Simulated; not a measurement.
A starting guess for GeOs:

```
CELL_PARAMETERS angstrom
      3.47098     0.00000     0.00000
     -1.73549     3.00596     0.00000
      0.00000     0.00000     3.38750
ATOMIC_POSITIONS crystal
  Os 0.00000 0.00000 0.00000
  Ge 0.66667 0.33333 0.50000
```

Question: What pressure does PBE in a plane-wave PAW code find here?

Answer: -17.6 GPa.

Question: Cell and atoms are relaxed under the start's symmetry. What changes?

Answer: The volume shrinks by 8.6 % and the energy changes by -207 meV/atom; space group P-6m2. Structure at the end of this first relaxation, on a coarse k-mesh:
```
CELL_PARAMETERS angstrom
      3.53486     0.00000     0.00000
     -1.76743     3.06127     0.00000
      0.00000     0.00000     2.98567
ATOMIC_POSITIONS crystal
  Os 0.00000 0.00000 0.00000
  Ge 0.66667 0.33333 0.50000
```

The cell is a constructed one: a structure type filled with these elements; neither database checked (COD, Materials Project) lists it. Whether it is the stable phase at ambient conditions was not checked. The cell was relaxed with PBE under the symmetry of its start; its stability against distortions is not shown here. The run is not spin-polarised. Spin–orbit coupling is left out wherever it is not named.

Potentials: the earlier of the program's two PAW sets.
